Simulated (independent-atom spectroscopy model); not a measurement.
## Electron backscattering and penetration of BaV₂P₄O₁₄

Material: BaV₂P₄O₁₄, density 3.259 g/cm³ (from a DFT-relaxed cell). Monte Carlo simulation with 6000 electron tracks, free-atom Dirac elastic cross sections and the Joy-Luo stopping power; no straggling, secondaries or channelling.

Input settings:

```yaml
task: "sem"
elements: ["Ba", "V", "P", "O"]
counts: [1, 2, 4, 14]
density: 3.259   # g/cm^3
beam_energy: [2, 3, 25]   # keV
tilt: 30   # deg
```

Beam tilt 30° from the normal.

| beam (keV) | backscatter coefficient | mean exit energy / beam energy | depth holding 99 % of tracks (nm) | median deposition depth (nm) | radius holding 90 % of exits (nm) |
| --- | --- | --- | --- | --- | --- |
| 2 | 0.25 | 0.65 | 62 | 20 | 35 |
| 3 | 0.25 | 0.65 | 120 | 38 | 70 |
| 25 | 0.26 | 0.67 | 3900 | 1300 | 2400 |

Run: 0.90 s of CPU time on 1 thread of Intel(R) Xeon(R) Processor @ 2.60GHz (shared host), peak memory 0.87 GiB.
